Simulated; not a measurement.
ZnInGaO₄, an ordered model cell (in the real crystal Zn and Ga share one site at random):
Space group R3m, hexagonal axes (No. 160); a = b = 3.3151 Å, c = 25.7524 Å, α = β = 90.00°, γ = 120.00°

| atom | site | symmetry | x | y | z |
|---|---|---|---|---|---|
| Zn | 3a | 3m | 0.0000 | 0.0000 | 0.2187 |
| In | 3a | 3m | 0.0000 | 0.0000 | 0.0029 |
| Ga | 3a | 3m | 0.0000 | 0.0000 | 0.7871 |
| O | 3a | 3m | 0.0000 | 0.0000 | 0.2951 |
| O | 3a | 3m | 0.0000 | 0.0000 | 0.7112 |
| O | 3a | 3m | 0.0000 | 0.0000 | 0.1212 |
| O | 3a | 3m | 0.0000 | 0.0000 | 0.8637 |
(The calculation used a cell of 7 atoms; values per cell refer to that cell.)

Relaxed at zero pressure with the unnamed program at the PBEsol level (PAW).

**Question.** The volume is raised by 6 % and shape and atoms relax at that volume. What pressure results, and how do the axes share the change?

**Answer.** -8.7 GPa; a 1.9 %, b 1.9 %, c 2.0 %; the energy rises by 20 meV/atom.

**Question.** The gap sampled on the k-mesh is 1.17 eV before. And after?

**Answer.** 0.96 eV.

**Question.** Give the new structure.

**Answer.** 
Space group R3m, hexagonal axes (No. 160); a = b = 3.3789 Å, c = 26.2770 Å, α = β = 90.00°, γ = 120.00°

```json
[
 {"atom": "Zn", "site": "3a", "symmetry": "3m", "x": "0.0000", "y": "0.0000", "z": "0.2187"},
 {"atom": "In", "site": "3a", "symmetry": "3m", "x": "0.0000", "y": "0.0000", "z": "0.0032"},
 {"atom": "Ga", "site": "3a", "symmetry": "3m", "x": "0.0000", "y": "0.0000", "z": "0.7870"},
 {"atom": "O", "site": "3a", "symmetry": "3m", "x": "0.0000", "y": "0.0000", "z": "0.2955"},
 {"atom": "O", "site": "3a", "symmetry": "3m", "x": "0.0000", "y": "0.0000", "z": "0.7112"},
 {"atom": "O", "site": "3a", "symmetry": "3m", "x": "0.0000", "y": "0.0000", "z": "0.1212"},
 {"atom": "O", "site": "3a", "symmetry": "3m", "x": "0.0000", "y": "0.0000", "z": "0.8633"}
]
```

The phase is kept; no other phase was compared at this pressure.

The cell was relaxed with PBEsol under the symmetry of its start. Spin–orbit coupling is left out wherever it is not named.

Potentials: the earlier of the program's two PAW sets. The files were generated under PBE; for other functionals the program regenerates the frozen cores, and for LDA and PBEsol the local potential too.
